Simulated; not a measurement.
**PaSb3 in the AuCu3-type structure**

Computed with an electronic-structure code (plane waves, PAW, 420 eV cutoff): PBEsol, scalar-relativistic, collinear spin, Γ-centred 8×8×8 mesh, 0.05 eV Gaussian smearing. The datasets are the program's generated set soft_2.

```
Pa Sb
1.0
     4.62400    0.00000    0.00000
     0.00000    4.62400    0.00000
     0.00000    0.00000    4.62400
Pa Sb
1 3
Cartesian
  0.0000 0.0000 0.0000
  0.0000 2.3120 2.3120
  2.3120 2.3120 0.0000
  2.3120 0.0000 2.3120
```

The structure was built from a prototype; whether the compound forms in it isn't claimed.

Magnetic state: non-magnetic, site spin moments none.

Cell and atoms are those of this level's equilibrium.

The cell has space group Pm-3m (read at 0.01 Å). In it the stress is -0.09, -0.09, -0.09, 0.00, 0.00, 0.00 GPa and the largest force component 0.000 eV/Å. Each change below starts from this cell, without further relaxation. Stress is in GPa, positive in compression, in the order xx, yy, zz, yz, xz, xy; energies are counted from the cell above and are free energies with the smearing's entropy, which match forces and stress in a metal.

What happens when atom 1 (Pa) is moved by 0.05 Å along x?

The energy changes by 5.8 meV per cell, and the force on it along the shift is -0.233 eV/Å (−F/u = 4.65 eV/Å²). Stress: -0.03, -0.05, -0.05, 0.00, 0.00, 0.00.
```
atom  Fx (eV/Å)     Fy     Fz
 Pa1     -0.233  0.000  0.000
 Sb2     -0.013  0.000  0.000
 Sb3      0.123  0.000  0.000
 Sb4      0.123  0.000  0.000
```
In a harmonic crystal the energy would rise by −½F·u = ½ × 4.65 × 0.05² eV = 5.8 meV, which matches.

What stress follows from an engineering strain of 2 % in xx, atoms carried along?

-1.90, -1.66, -1.66, 0.00, 0.00, 0.00 GPa; the energy changes by 12.2 meV per cell.
The change of the stress over the strain gives a clamped-atom stiffness of about 90 GPa for this component, a secant value that lies under the elastic constant in tension and over it in compression, by several per cent for each per cent of strain.
In a harmonic crystal the energy would rise by V(½Cε² − σ₀ε), with σ₀ the stress of the unstrained cell, = 12.3 meV, which matches.

Spin–orbit coupling, which matters for such heavy elements, is left out. The starting moments died out; a magnetic state reached from other starts isn't excluded.

Time and hardware: 3 timed runs behind this (inputs of 4 atoms) took 7.1 to 8.7 s of wall time each, on 4 threads (processor not recorded). Launch command: `dft run input.yaml --threads 4 --pin off --max-ram 4096MiB --backend cpu --events-out ev --progress --plain --runs-dir out`. The program was a development build.
